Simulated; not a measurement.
# YbAl2Ge2: reading a single point

```yaml
crystal:
  lattice:
    - [2.10494, 3.62658, 0.00932]
    - [-2.15870, 3.65762, 0.08968]
    - [-0.13567, 0.09649, 6.96980]
  atoms:
    - { symbol: Yb, position: [0.07445, 0.05577, 0.96961] }
    - { symbol: Ge, position: [0.34908, 0.28807, 0.74031] }
    - { symbol: Ge, position: [0.62717, 0.63692, 0.27581] }
    - { symbol: Al, position: [0.38950, 0.31462, 0.39165] }
    - { symbol: Al, position: [0.70425, 0.60903, 0.62486] }
```

Single point with PBE, with U_eff = 6.35 eV on Yb f (all-electron-ortho-atomic projectors), collinear spin. Cutoff 420 eV, PAW datasets, 5×5×3 (shifted by 0.5, 0, 0 steps) k mesh, fermi-dirac filling (width 0.1 eV).

The state carries no moments; the state need not be the lowest.

Problem. What does the stress say?

Solution. The pressure is 9.0 GPa (compression positive), so with the atoms held at these fractions the cell would first expand; the forces are large, so a full relaxation may end otherwise. The principal stresses -2.9, 3.4, 26.4 GPa differ, so its shape would change too.

Problem. Metal or insulator?

Solution. It is a metal, with about 0.37 states/eV a cell as the mean within 0.25 eV of the Fermi level, mostly Ge p (56 %), Yb d (15 %) and Al p (13 %).

Problem. Which atom feels the largest force, and which way?

Solution. The largest is on Yb1: 4.69 eV/Å, components (-0.08, -3.52, 3.09). It makes 178° with the line to a nearest neighbour, Ge2 at 2.41 Å, pointing away from it.

Origin: a strained cell with displaced atoms, so it need not be a known compound. Caveats: the input typed no starting moments; the k mesh is coarse if the cell is a metal; atoms or cell far from equilibrium.

Timing: the run behind this (5 atoms in its input) took 16 s on one thread (processor not recorded). The program was a development build.
